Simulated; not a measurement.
According to r²SCAN in a plane-wave PAW code, Si2Mo in the hexagonal phase (P6_222; Si on 6j, Mo on 3d) relaxes to a = 4.585 Å, c = 6.577 Å. Its formation energy from the elements is -0.44 eV/atom, with no fitted shifts.

It is gapped at this level: 0.16 eV (indirect). The valence maximum lies at L and the conduction minimum at M (3 equivalent valleys). HSE06 on the same cell gives 0.54 eV. Gap from r²SCAN with spin–orbit coupling: 0.15 eV. Electrons at the band edge weigh 0.33, 0.45, 0.45 mₑ (principal values). The hole mass is 0.44, 0.46, 0.55 mₑ (principal values).

An equation-of-state fit gives a bulk modulus of 221 GPa. The relaxed-ion elastic constants in GPa are C11 = 441, C12 = 75.6, C13 = 130, C33 = 448, C44 = 157. The elastic constants imply a Debye temperature near 708 K. Perturbation theory gives ε∞ = 26.5 (xx = yy), 23.7 (zz). Letting the ions move raises it to ε0 = 54.9 (xx = yy), 46.8 (zz). Born charges are Si +3.98, Mo -7.96 e. The phonon dispersion is stable (no imaginary branch). Without the LO–TO term the highest mode at Γ lies at 419 cm^-1. Bader charges are Si -0.09, Mo +0.19 e.

The first step of the workflow began from a Materials Project structure, measured or hypothetical; the Crystallography Open Database copy checked does not list it. It is not the phase usual at ambient conditions (space group No. 139). Symmetry was held in the r²SCAN relaxation. No spin polarisation was allowed. The references are the lowest solids computed at this level, not always the standard phases. Scalar-relativistic: spin–orbit coupling is off unless named, which matters more the heavier the elements.

Potentials: the earlier of the program's two PAW sets. The files were generated under PBE; for other functionals the program regenerates the frozen cores, and for LDA and PBEsol the local potential too.
